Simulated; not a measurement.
LiTaO$_{3}$:
```cif
data_LiO3Ta
_chemical_formula_sum 'Ta1 Li1 O3'
_space_group_name_H-M_alt 'P4mm'
_space_group_IT_number 99
_space_group_name_Hall 'P 4 -2'
_cell_length_a 3.91965
_cell_length_b 3.91965
_cell_length_c 3.99915
_cell_angle_alpha 90.000
_cell_angle_beta 90.000
_cell_angle_gamma 90.000
loop_
_atom_site_label
_atom_site_type_symbol
_atom_site_symmetry_multiplicity
_atom_site_Wyckoff_symbol
_atom_site_fract_x
_atom_site_fract_y
_atom_site_fract_z
_atom_site_occupancy
Ta1 Ta 1 b 0.50000 0.50000 0.40862 1
Li1 Li 1 a 0.00000 0.00000 0.15064 1
O1 O 1 b 0.50000 0.50000 0.86650 1
O2 O 2 c 0.00000 0.50000 0.34012 1
```

This is the PBEsol-relaxed structure.

Q: All from DFT-PBEsol with PAW potentials, unless another level is named. Estimate the smallest direct gap on the standard path.

A: 3.11 eV.

Q: Predict the hole effective mass with spin–orbit coupling.

A: 1.2, 2.1, 2.2 mₑ (principal values).

Q: And the formation energy from the elements (no fitted shifts)?

A: -2.65 eV/atom.

Q: Predict the electron effective mass.

A: 0.31, 0.31, 14 mₑ (principal values).

The start of the workflow was typed in or built on a structure type; neither database checked (COD, Materials Project) lists it. It is not the phase usual at ambient conditions (space group No. 161). The cell was relaxed with PBEsol under the symmetry of its start; of distortions, only those at the zone centre were tested. No spin polarisation was allowed. The references are the lowest solids computed at this level, not always the standard phases (solids in place of the gases). Spin–orbit coupling is left out wherever it is not named.

Potentials: the earlier of the program's two PAW sets. The files were generated under PBE; for other functionals the program regenerates the frozen cores, and for LDA and PBEsol the local potential too.
